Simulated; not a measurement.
NaTl-type RaHg

Computed with an electronic-structure code (plane waves, PAW, 600 eV cutoff): LDA, scalar-relativistic, no spin polarisation, 6×6×6 k-mesh, Gaussian smearing of 0.05 eV; PAW files: the program's generated set soft_2.

```xyz
4
Lattice="0.0000 4.1489 4.1489 4.1489 0.0000 4.1489 4.1489 4.1489 0.0000" Properties=species:S:1:pos:R:3 pbc="T T T"
Ra    6.2234    6.2234    6.2234
Ra    4.1489    4.1489    4.1489
Hg    0.0000    0.0000    0.0000
Hg    2.0745    2.0745    2.0745
```

The start was a prototype's sites filled with these elements, not a measured cell.

At this volume the pressure is -2.8 GPa, so the search was stopped short, and this level's equilibrium lies at a smaller volume.

Path: Γ–X–U | K–Γ–L–W–X, with Γ = (0.000, 0.000, 0.000), X = (0.500, 0.000, 0.500), U = (0.625, 0.250, 0.625), K = (0.375, 0.375, 0.750), L = (0.500, 0.500, 0.500), W = (0.500, 0.250, 0.750) in reciprocal vectors of the calculation's cell.

Question: Is it a metal or an insulator, and if it has a gap, where are the band edges on this path?

Answer: A metal: bands cross the Fermi level.

Bands as a text map, energy in eV from the Fermi level (dashes), each leg drawn with the same width:
```
  3.71 |  * * ****   **** *         * * *********     **
  3.43 |           ***** *  *     **     ** ***         
  3.14 | *   *   ** *   * ** *   *   *    *   *****     
  2.86 |   *  *** **      **        *      * **  *******
  2.57 |*   *  ****  *******  ***          ***     *****
  2.29 |      *******   *   *      **        *      ****
  2.00 |  *  **     ******  *      * *      *     **    
  1.71 |**   *        *************        *  ****      
  1.43 | ****         **   ****   **  ********          
  1.14 | *** *       *  *  *     *  **   ** *           
  0.86 |**    *    ***** ** *****     ***  ********     
  0.57 |  * *    ****      **             *        ***  
  0.29 |  **** ***           *   **      *            **
  0.00 |****--****-----------****-----***------------***
 -0.29 |    **    ***       **   *****             **   
 -0.57 |            *****          **      ********     
 -0.86 |             *** * **        ******  *          
 -1.14 |                * *              ****           
 -1.43 |                 **                             
 -1.71 |                                                
 -2.00 |**                    ***                       
 -2.29 |                     *   *                      
 -2.57 |  *                       *                     
 -2.86 |                    *      *                    
 -3.14 |   *               *                            
 -3.43 |    *             *         *                   
 -3.71 |                 *           *                  
 -4.00 |     *          *             *******           
        Γ      X      UK       Γ       L       W       X
```

Scalar-relativistic only: spin–orbit splittings of the heavy atoms' levels are missing.

Cost: the LDA single point behind this (4 atoms in its input) took 34 s of wall time on 4 threads (processor not recorded). The program was a development build.
